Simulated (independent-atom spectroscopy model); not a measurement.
## Ion backscattering of KTi₂F₇

Material: KTi₂F₇, density 3.281 g/cm³ (from a DFT-relaxed cell). Calculated for a thin film: kinematic factor at the mean atomic weight, Rutherford cross section in the laboratory frame with L'Ecuyer screening, area = atoms × cross section. Energy loss, isotope splitting and nuclear resonances are left out, resolution is ideal, and atoms about as light as the ion give no peak.

Input settings:

```yaml
task: "rbs"
elements: ["K", "Ti", "F"]
counts: [1, 2, 7]
density: 3.281   # g/cm^3
ion: "He"
ion_energy: 2.0   # MeV
scattering_angle: 150   # deg
```

Conditions: 2 MeV ⁴He ions, scattering angle 150°.

```tsv
energy (keV)	assignment	relative intensity	kinematic factor	cross section (b/sr)
900	F	54.9	0.4498	0.111
1363	K	37.1	0.6815	0.526
1463	Ti	100.0	0.7314	0.709
```
